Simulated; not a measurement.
The relaxed structure here is a generated cell of TiSi2: the first start was made by placing the elements on the sites of a structure type, and the end was not matched to a known phase here, so it may be hypothetical. Known forms of TiSi2 include space group No. 63, 70.

One stationary structure of TiSi$_{2}$. Space group P4/mmm (No. 123). All values below come from r2SCAN (plane waves to 500 eV, PAW, scalar-relativistic).

```cif
data_Si2Ti
_chemical_formula_sum 'Si2 Ti1'
_space_group_name_H-M_alt 'P4/mmm'
_space_group_IT_number 123
_space_group_name_Hall '-P 4 2'
_cell_length_a 4.39648
_cell_length_b 4.39648
_cell_length_c 2.66341
_cell_angle_alpha 90.000
_cell_angle_beta 90.000
_cell_angle_gamma 90.000
loop_
_atom_site_label
_atom_site_type_symbol
_atom_site_symmetry_multiplicity
_atom_site_Wyckoff_symbol
_atom_site_fract_x
_atom_site_fract_y
_atom_site_fract_z
_atom_site_occupancy
Si1 Si 2 f 0.00000 0.50000 0.00000 1
Ti1 Ti 1 b 0.00000 0.00000 0.50000 1
```

| Quantity | Value |
|---|---|
| Volume per atom | 17.16 Å³ |
| Band gap | zero (metallic) |
| Density of states at the Fermi level | about 0.47 states/eV/atom (0.05 eV Fermi–Dirac broadening, 11×11×17 k-mesh) |
| Shortest distances | Si–Ti 2.57 Å; Ti–Ti 2.66 Å; Si–Si 2.66 Å |
| k-mesh | 11×11×17 |

The calculation was run without spin polarisation, so magnetic order was not tested.

The run could not lose the symmetry of its start: the end is stationary, and may be a saddle point rather than a minimum.
